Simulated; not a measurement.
Input:

Starting cell, C (space group P6/mmm):

```
C
1.0
    4.88902     0.00000     0.00000
   -1.22225     2.11701     0.00000
    0.00000     0.00000    20.08526
C
4
Direct
  0.33333   0.33333   0.00000
  0.83333   0.33333   0.00000
  0.16667   0.66667   0.00000
  0.66667   0.66667   0.00000
```

The atoms are displaced by Q × the pattern below (from a DFPT mode at M = (0.5, 0.0, 0.0), largest move 1; Q in Å), at fixed cell. (q is in reciprocal vectors of the primitive cell; the cell shown is doubled to hold the pattern.)

```json
[
 {"atom": "C1", "x": "0.000", "y": "0.000", "z": "-1.000"},
 {"atom": "C2", "x": "0.000", "y": "0.000", "z": "1.000"},
 {"atom": "C3", "x": "0.000", "y": "0.000", "z": "-1.000"},
 {"atom": "C4", "x": "0.000", "y": "0.000", "z": "1.000"}
]
```

Computed with LDA (plane waves to 420 eV, PAW, scalar-relativistic). k mesh 15×15×2 (Γ-centred), Fermi-Dirac smearing 0.05 eV. Energies are smeared free energies. With partly filled bands, energies and forces of such displacements shift with the k mesh and the smearing. C was relaxed with its symmetry unable to fall. The PAW data are the program's earlier set. This structure of C, from the Materials Project, is graphene: a single flat sheet, repeated every 20 Å across vacuum. The zero of ΔE is the undisplaced structure.

The scan covers Q from -0.100 to 0.100 Å in 13 points.

Problem. Which space group does the distorted structure have?

Solution. Pmna (No. 53), lowered from P6/mmm.

Problem. What is the energy change at Q = 0.100 Å?

Solution. 203 meV/cell.

Problem. What harmonic wavenumber does the curvature at Q = 0 give?

Solution. 476 cm⁻¹.

(A displaced cell: forces are minus the slopes of the energy, force constants its curvatures, and phonons follow from these.)
